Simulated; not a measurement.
InS:
```cif
data_In4S4
_chemical_formula_sum 'In4 S4'
_space_group_name_H-M_alt 'Pnnm'
_space_group_IT_number 58
_space_group_name_Hall '-P 2 2n'
_cell_length_a 4.87651
_cell_length_b 10.68782
_cell_length_c 4.00012
_cell_angle_alpha 90.000
_cell_angle_beta 90.000
_cell_angle_gamma 90.000
loop_
_atom_site_label
_atom_site_type_symbol
_atom_site_symmetry_multiplicity
_atom_site_Wyckoff_symbol
_atom_site_fract_x
_atom_site_fract_y
_atom_site_fract_z
_atom_site_occupancy
In1 In 4 g 0.12130 0.12051 0.00000 1
S1 S 4 g 0.05445 0.65529 0.00000 1
```

Relaxed with PBE.

Q: Which orbitals make up the states near the band edges in PBE (plane waves, PAW)?

A: Top 1 eV of the valence band: S 3p 69 %, In 5p 22 %, In 5s 7 %. Bottom 1 eV of the conduction band: In 5s 42 %, S 3p 29 %, In 5p 18 %, S 3s 8 %. Projections are on Löwdin-orthogonalised atomic valence shells; empty p or d shells of many metals are not among them.

Q: Tabulate the density of states.

A: States/eV per cell of 8 atoms, in 0.25 eV bins, energy from the valence-band maximum.

```tsv
E (eV)	total	S 3p	In 5p	In 5s
-7.85	0.00	0.00	0.00	0.00
-7.60	0.00	0.00	0.00	0.00
-7.35	0.00	0.00	0.00	0.00
-7.10	0.00	0.00	0.00	0.00
-6.85	0.00	0.00	0.00	0.00
-6.60	0.00	0.00	0.00	0.00
-6.35	0.00	0.00	0.00	0.00
-6.10	0.01	0.00	0.00	0.01
-5.85	2.72	1.01	0.23	1.40
-5.60	5.24	1.93	0.48	2.62
-5.35	5.17	1.93	0.50	2.51
-5.10	2.35	0.99	0.29	0.97
-4.85	3.96	2.02	0.46	1.34
-4.60	3.55	1.85	0.36	1.13
-4.35	2.92	1.52	0.29	0.89
-4.10	1.97	1.00	0.20	0.58
-3.85	1.58	0.78	0.19	0.43
-3.60	1.65	0.93	0.29	0.29
-3.35	1.91	1.19	0.53	0.11
-3.10	5.09	3.26	1.52	0.18
-2.85	6.18	3.99	1.60	0.34
-2.60	6.36	4.35	1.50	0.29
-2.35	6.87	5.01	1.44	0.24
-2.10	6.19	4.68	1.14	0.21
-1.85	6.76	5.32	1.01	0.25
-1.60	7.65	6.17	1.04	0.25
-1.35	6.96	5.47	1.07	0.26
-1.10	8.25	6.37	1.39	0.31
-0.85	5.12	3.63	1.06	0.30
-0.60	8.13	5.42	1.93	0.55
-0.35	4.71	3.33	0.93	0.32
-0.10	0.71	0.53	0.10	0.06
0.15	0.00	0.00	0.00	0.00
0.40	0.00	0.00	0.00	0.00
0.65	0.00	0.00	0.00	0.00
0.90	0.00	0.00	0.00	0.00
1.15	0.00	0.00	0.00	0.00
1.40	0.00	0.00	0.00	0.00
1.65	0.43	0.15	0.04	0.19
1.90	1.38	0.42	0.20	0.60
2.15	3.32	0.98	0.51	1.49
2.40	7.15	2.04	1.48	2.86
2.65	3.72	1.19	0.72	1.47
2.90	1.83	0.48	0.53	0.62
3.15	2.18	0.42	1.16	0.30
3.40	4.14	0.75	2.41	0.39
3.65	5.18	0.92	3.12	0.38
3.90	4.44	0.77	2.72	0.26
4.15	8.75	1.61	5.14	0.63
4.40	5.72	1.06	3.23	0.52
4.65	2.30	0.32	1.44	0.16
4.90	4.96	0.73	3.01	0.41
5.15	4.15	0.63	2.49	0.32
5.40	2.70	0.43	1.52	0.23
5.65	3.97	0.57	2.29	0.29
5.90	5.17	0.75	2.95	0.34
6.15	7.30	1.03	4.19	0.32
```

The workflow started from a Materials Project entry (that database holds measured and hypothetical structures alike); the Crystallography Open Database files this formula in space group No. 58, but the cells were not matched. Its standing as an ambient phase is unchecked. The PBE relaxation kept the symmetry of its start; whether a distortion lowers the energy is not shown. Scalar-relativistic: spin–orbit coupling is off unless named, which matters more the heavier the elements.

Potentials: the later of the program's two PAW sets.
